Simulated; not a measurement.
Given:

PrP:
```cif
data_PPr
_chemical_formula_sum 'P1 Pr1'
_space_group_name_H-M_alt 'P 1'
_space_group_IT_number 1
_cell_length_a 4.05945
_cell_length_b 4.05945
_cell_length_c 4.05945
_cell_angle_alpha 60.000
_cell_angle_beta 60.000
_cell_angle_gamma 60.000
loop_
_space_group_symop_operation_xyz
  'x, y, z'
loop_
_atom_site_label
_atom_site_type_symbol
_atom_site_fract_x
_atom_site_fract_y
_atom_site_fract_z
_atom_site_occupancy
P1 P 0.00000 0.00000 0.00000 1
Pr1 Pr 0.50000 0.50000 0.50000 1
```
The run is spin-polarised, in the one order tried: ferromagnetic.

This is the PBEsol-relaxed structure.

All from the unnamed program at the PBEsol level (PAW), unless another level is named. Predict the Bader charges.

P -1.47, Pr +1.47 e.

Space group Fm-3m (rock salt). The workflow started from an entry of the Crystallography Open Database (COD). Whether it is the stable phase at ambient conditions was not checked. Symmetry was held in the PBEsol relaxation; its stability against distortions is not shown here. The final state is ferromagnetic, the only order run, not a proven ground state. The cell computed holds one magnetic atom, so no antiferromagnetic order was within reach. Caveat: open 4f shells can settle in a state that is not the lowest. No Hubbard U is applied. Spin–orbit coupling is left out wherever it is not named.

Potentials: the later of the program's two PAW sets.
